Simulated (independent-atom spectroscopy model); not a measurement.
**X-ray reflectivity of SnO₂ / Si**

Simulated: specular X-ray reflectivity by Parratt recursion with Névot-Croce roughness and Henke factors; no beam divergence or background; θ is the grazing angle of incidence, not 2θ. Photon energy 8047.8 eV; layers from the top.

```tsv
layer	density (g/cm³)	thickness (nm)	roughness of its top (nm)
SnO₂	6.83	37	0.58
Si	2.33	substrate	0.46
```

```tsv
θ (°)	log₁₀ R
0.08	-0.02
0.11	-0.02
0.14	-0.03
0.17	-0.04
0.2	-0.05
0.23	-0.06
0.26	-0.08
0.29	-0.10
0.32	-0.15
0.35	-0.29
0.38	-0.71
0.41	-0.94
0.44	-1.28
0.47	-1.21
0.5	-1.86
0.53	-1.61
0.56	-1.64
0.59	-2.34
0.62	-2.03
0.65	-1.92
0.68	-2.49
0.71	-2.59
0.74	-2.21
0.77	-2.46
0.8	-3.23
0.83	-2.62
0.86	-2.53
0.89	-3.06
0.92	-3.34
0.95	-2.79
0.98	-2.90
1.01	-3.69
1.04	-3.37
1.07	-3.02
1.1	-3.28
1.13	-4.23
1.16	-3.47
1.19	-3.27
1.22	-3.67
1.25	-4.49
1.28	-3.62
1.31	-3.52
1.34	-4.07
1.37	-4.56
1.4	-3.79
1.43	-3.79
1.46	-4.49
1.49	-4.61
1.52	-3.97
1.55	-4.06
1.58	-4.93
1.61	-4.70
1.64	-4.17
1.67	-4.33
1.7	-5.41
1.73	-4.81
1.76	-4.38
1.79	-4.60
1.82	-5.96
1.85	-4.94
```

The reflectivity stays below one half from 0.38° on. Away from its ends the grid shows 14 minima deeper than 0.02 in log₁₀ R, and log₁₀ R is -4.9 at 1.85°. Above the critical angle this step would barely resolve the fastest fringes.
